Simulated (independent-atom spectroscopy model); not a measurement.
# Photoelectron survey of KMnSn₃O₈

Material: KMnSn₃O₈, density 5.575 g/cm³ (from a DFT-relaxed cell). Peak areas are calculated for a homogeneous solid (computed cross sections, dipole angular factors, TPP-2M paths, tabulated binding energies of the elements, no chemical shifts). The TPP-2M gap parameter is set to 0, which shortens the paths if the solid is an insulator. Listed are full shells bound by more than 14 eV, with kinetic energy above 150 eV and area above 1 % of the strongest (a doublet is listed only if both partners pass the cuts on binding and kinetic energy, and then whole if its stronger partner passes 1 %); Auger lines and the 2s levels of N, O and F are left out, and shallow levels are bands in real solids.

Conditions: photon energy 1253.6 eV, 45° between source and analyser.

Peaks as binding energy (eV) (assignment, relative intensity): 18.3 (K 3p, 1.2), 23.9 (Sn 4d5/2, 14.7), 24.9 (Sn 4d3/2, 10.1), 47.2 (Mn 3p, 4.2), 82.3 (Mn 3s, 1.6), 83.6 (Sn 4p, 19.6), 137.1 (Sn 4s, 5.3), 294.6 (K 2p3/2, 7.1), 297.3 (K 2p1/2, 3.6), 378.6 (K 2s, 4.5), 484.9 (Sn 3d5/2, 100.0), 493.2 (Sn 3d3/2, 68.3), 532.0 (O 1s, 44.4), 638.7 (Mn 2p3/2, 16.5), 649.9 (Mn 2p1/2, 8.4), 714.6 (Sn 3p3/2, 39.8), 756.5 (Sn 3p1/2, 18.0), 769.1 (Mn 2s, 5.2), 884.7 (Sn 3s, 9.8).

Question: How do the shares of the listed intensity compare with the atomic fractions?

Answer: Sn: 74.7 % of the intensity, 23.1 % of the atoms; O: 11.6 % of the intensity, 61.5 % of the atoms; Mn: 9.4 % of the intensity, 7.7 % of the atoms; K: 4.3 % of the intensity, 7.7 % of the atoms. Subshell cross sections and mean free paths differ from peak to peak.
